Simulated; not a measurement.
MgTlF₃ (Pm-3m) from a database of computed structures, relaxed with r2SCAN, was run in a PAW code under altered settings. All numbers are computed, without spin polarisation but where a row says otherwise.

```
Mg Tl F
1.0
     4.07959    0.00000    0.00000
     0.00000    2.88470    2.88470
     0.00000   -2.88470    2.88470
Mg Tl F
1 1 3
Direct
  0.00000 0.49800 0.49800
  0.50000 0.99799 0.99799
  0.50000 0.49801 0.49801
  0.00000 0.99801 0.49801
  0.00000 0.49801 0.99801
```

The base run's other keys:
```yaml
kpoints:
  mp_grid: { grid: [4, 4, 4] }
hamiltonian:
  xc: hse06
scf:
  occupations: { method: fixed }
  n_extra_bands: 5
```

It takes 14 iterations with 1357 plane waves at 420 eV and 21 k points, and leaves a mean stress of +1.74 GPa. The gap over this mesh is 5.239 eV. It ran on 4 threads of Arm Neoverse N1 (shared host).

Outcomes, with energy and stress as changes against the base:

| setting | outcome | ΔF (meV/atom) | Δ mean stress (GPa) | gap on the mesh (eV) | iterations | wall time |
| --- | --- | --- | --- | --- | --- | --- |
| PBE hybrid, exx coeff 0.4, omega 0.3 1/Å | converged | – | -1.2 | 5.517 | 15 | 36 s |
| scf.mixing.preconditioner: resta | converged | 0.0 | 0.0 | 5.239 | 13 | 30 s |

A dash marks a value that wasn't obtained or can't be compared. Stress is positive in compression. The base took 31 s.

- PBE hybrid, exx coeff 0.4, omega 0.3 1/Å. That is 40 % exact exchange, screened with ω = 0.3 1/Å, against HSE06's 25 % screened at 0.208 1/Å. The mean stress moves by -1.2 GPa and the gap on the mesh by +0.278 eV (to 5.517). Totals of different functionals aren't comparable.

Within 1 meV an atom, 0.1 GPa and 0.005 eV of the base stay: scf.mixing.preconditioner: resta.

Spin-orbit coupling is left out, which matters wherever the heavy atoms make up the band edges.

The stress of a hybrid is loosely converged in these runs.

The meshes of the hybrids are coarse, so their gaps aren't converged to the digits shown.
